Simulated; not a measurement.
## ThS in the antiNiAs structure

Computed with an electronic-structure code (plane waves, PAW, 420 eV cutoff): PBEsol, scalar-relativistic, no spin polarisation, 10×10×4 k-mesh, Gaussian smearing of 0.05 eV; PAW files: the program's generated set soft_2.

Space group P6_3/mmc (No. 194). a = 3.842 Å, b = 3.842 Å, c = 7.152 Å, α = 90.00°, β = 90.00°, γ = 120.00°
| atom | site | symmetry | x | y | z |
| --- | --- | --- | --- | --- | --- |
| Th | 2c | -6m2 | 0.3333 | 0.6667 | 0.2500 |
| S | 2a | -3m. | 0.0000 | 0.0000 | 0.0000 |

This is a trial structure; measured cells of the compound in the Crystallography Open Database are in space group Fm-3m (rock salt).

Cell and atoms are those of this level's equilibrium.

The run used a cell of 4 atoms; the mesh refers to it.

```yaml
Volume: 22.86 Å³/atom
Band_gap: zero (metallic)
Density_of_states_at_the_Fermi_level: 0.63 states/(eV·atom)
f_electrons_orthogonalised_atomic_orbitals: Th 0.73
Formation_energy_from_the_elements_0_K_uncorrected: -1.84 eV/atom
Bulk_modulus_Birch–Murnaghan: 115 GPa
```

A formal count (Th⁴⁺, S²⁻) leaves 2 electrons a formula unit beyond the anions' closed shells. They go into the bands above the anion p states, which fits the metal found.

Scalar-relativistic only: spin–orbit splittings of the heavy atoms' levels are missing.

Wall times with 4 atoms in the input, where recorded: PBEsol fixed-volume relaxation (4 runs), 5.8 to 6.6 s each; PBEsol single point, 8 s. They ran on 4 threads of Arm Neoverse V2. Launch command: `dft run input.yaml --threads 4 --pin off --max-ram 4096MiB --backend cpu --events-out ev --progress --plain --runs-dir out`. Each time covers all that its run computed. The hosts were shared, and the program was a development build.
